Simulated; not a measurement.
A cold calorimeter or bolometer resolves small energies when its absorber holds little heat, and in an insulator that falls as (T/Θ)³.

The yardstick is diamond. A cube of 1 mm edge at 2 K; all rows have a gap at this level.

Computed with a plane-wave PAW program. Debye temperature: r²SCAN, elastic tensor, Hill average; volume per atom, density: r²SCAN, relaxed cell.

Model phases, started by placing the elements on a structure type or from a typed cell, with no claim that they are known: 4H-AlN. Runs started from generated or typed cells of the structure named: InP; BAs; AlSb; AlP; AlAs; diamond; GaP. No claim is made that these are known or stable phases: InGaP2 (R3m, hR4). Of the phases: diamond is metastable against graphite at zero pressure. Spin–orbit coupling is left out unless named.

Working rules: C per volume = 1944 J/(K·mol)(T/Θ)³/(0.6022 V) = 3228 (T/Θ)³/V; thermodynamic noise = √(k_B T² C_total); relative noise = noise/noise_ref.

```csv
crystal,Debye temperature (K),V (Å³/atom),density (g/cm³)
InP (zinc blende),304,25.76,4.70
BAs (zinc blende),701,13.69,5.20
"InGaP2 (R3m, hR4)",361,22.98,4.45
AlSb (zinc blende),298,29.46,4.19
AlP (zinc blende),567,20.56,2.34
AlAs (zinc blende),406,22.88,3.70
"diamond, reference",2270,5.64,3.54
GaP (zinc blende),453,20.25,4.13
4H-AlN,964,10.42,3.27
```

Q: A design asks for density above 3.9 g/cm³, Debye temperature above 380 K. Which candidates qualify, and which leads on relative noise?

A: The worked columns:

| crystal | C (J/K per cm³) | noise (eV) | noise (relative) |
|---|---|---|---|
| InP (zinc blende) | 3.568e-5 | 8762 | 9.5 |
| BAs (zinc blende) | 5.476e-6 | 3433 | 3.7 |
| InGaP2 (R3m, hR4) | 2.389e-5 | 7170 | 7.8 |
| AlSb (zinc blende) | 3.312e-5 | 8442 | 9.2 |
| AlP (zinc blende) | 6.891e-6 | 3851 | 4.2 |
| AlAs (zinc blende) | 1.687e-5 | 6025 | 6.6 |
| diamond, reference | 3.914e-7 | 917.7 | 1.00 |
| GaP (zinc blende) | 1.372e-5 | 5433 | 5.9 |
| 4H-AlN | 2.766e-6 | 2440 | 2.7 |

InP fails on Debye temperature (304); InGaP2 (R3m, hR4) fails on Debye temperature (361); AlSb fails on Debye temperature (298); AlP fails on density (2.34); AlAs fails on density (3.70); diamond fails on density (3.54); 4H-AlN fails on density (3.27). Left: BAs (3.7 ± 0.23), GaP (5.9 ± 0.36). BAs leads; the reference has 1.00. The ± follows from allowances picked for this note (Debye temperature 4 %, volume per atom 1 %), carried to first order and added in quadrature, each row's own inputs moving alone; rows tie if closer than their two ± added in quadrature.

For BAs, step by step:

1. C = 3228 × (2/701)³/13.69 = 5.476e-6 J/K per cm³
2. noise: 2 × √(1.3806×10⁻²³ × 5.476e-6 × 0.00100)/1.602×10⁻¹⁹ = 3433 eV
3. relative noise: 3433/917.7 = 3.7

Θ comes from averaged elastic constants. Free carriers, two-level defects, nuclear spins and metal films add heat capacity that the Debye law lacks. Where several phases of a formula are at hand, those over 0.1 eV/atom above the lowest were not drawn (by r²SCAN where it compared them, else by the largest value; a layered or molecular lowest phase counts only with a dispersion term); other phases could lie lower still. Rows are perfect crystals in the structures named, stable or not; films, defects and interfaces will differ. The rows are a sample and no shortlist: familiar crystals first, some related and some not, whatever their agreement with measurement; tables with many equal figures were not kept. Limits of the draw: gap over 1 eV but for Si, Ge and GaAs, no magnets; for moduli and speeds, an anisotropy index under 2.5, no layered crystals; no unfamiliar magnets, and cubic perovskites only if shown or known to be stable. As a rule kept out of such tables: 4f compounds, open-shell compounds run without a Hubbard term, cells found unstable in the tests at hand, cells close to a higher symmetry, and runs set to a pressure or over 12 % in volume from the crystal's fullest run.
